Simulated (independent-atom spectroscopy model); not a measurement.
X-ray reflectivity of CeO₂ / Pt / Si

Simulated: specular X-ray reflectivity by Parratt recursion with Névot-Croce roughness and Henke factors; no beam divergence or background; θ is the grazing angle of incidence, not 2θ. Photon energy 17479.3 eV; layers from the top.

```
layer  density (g/cm³)  thickness (nm)  roughness of its top (nm)
 CeO₂             6.85            6.19                       0.29
   Pt            18.86            4.97                       0.33
   Si             2.33       substrate                        0.7
```

(θ (°), log₁₀ R): (0.090, -0.02), (0.130, -0.04), (0.170, -0.09), (0.210, -0.25), (0.250, -0.65), (0.290, -0.88), (0.330, -0.99), (0.370, -1.32), (0.410, -2.02), (0.450, -3.56), (0.490, -3.19), (0.530, -3.40), (0.570, -3.38), (0.610, -2.83), (0.650, -2.68), (0.690, -2.80), (0.730, -3.18), (0.770, -3.87), (0.810, -5.24), (0.850, -5.73), (0.890, -4.72), (0.930, -4.14), (0.970, -3.89), (1.010, -3.87), (1.050, -4.05), (1.090, -4.44), (1.130, -5.18), (1.170, -5.95), (1.210, -5.20), (1.250, -4.88), (1.290, -4.75), (1.330, -4.76), (1.370, -4.90), (1.410, -5.21), (1.450, -5.79), (1.490, -7.06), (1.530, -6.09), (1.570, -5.65), (1.610, -5.51), (1.650, -5.52), (1.690, -5.66), (1.730, -5.95), (1.770, -6.48), (1.810, -7.93), (1.850, -7.07), (1.890, -6.50), (1.930, -6.31), (1.970, -6.30), (2.010, -6.42), (2.050, -6.68)

The reflectivity stays below one half from 0.25° on. Away from its ends the grid shows 6 minima deeper than 0.02 in log₁₀ R, and log₁₀ R is -6.7 at 2.05°.
